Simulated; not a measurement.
SiGe:
Space group P6₃mc (No. 186); a = b = 3.9009 Å, c = 6.4425 Å, α = β = 90.00°, γ = 120.00°

| atom | site | symmetry | x | y | z |
|---|---|---|---|---|---|
| Si | 2b | 3m. | 0.3333 | 0.6667 | 0.3746 |
| Ge | 2b | 3m. | 0.3333 | 0.6667 | 0.0004 |

Relaxed at zero pressure with plane-wave PAW PBEsol.

Question: The volume is raised by 6 % and shape and atoms relax at that volume. What pressure results, and how do the axes share the change?

Answer: -4.1 GPa; a 2.0 %, b 2.0 %, c 1.9 %; the energy rises by 17 meV/atom.

Question: The gap sampled on the k-mesh is 0.35 eV before. And after?

Answer: 0.24 eV.

Question: Give the new structure.

Answer: 
Space group P6₃mc (No. 186); a = 3.9783 Å, b = 3.9783 Å, c = 6.5659 Å, α = 90.00°, β = 90.00°, γ = 120.00°

```
atom  site  symmetry       x       y       z
----  ----  --------  ------  ------  ------
Si      2b       3m.  0.3333  0.6667  0.3748
Ge      2b       3m.  0.3333  0.6667  0.0002
```

The phase is kept; no other phase was compared at this pressure.

Space group P6_3mc (wurtzite). The first step of the workflow began from a Materials Project structure, measured or hypothetical; the Crystallography Open Database copy checked does not list it. Its standing as an ambient phase is unchecked. The cell was relaxed with PBEsol under the symmetry of its start; of distortions, only those at the zone centre were tested. Spin–orbit coupling is left out wherever it is not named.

Potentials: the later of the program's two PAW sets.
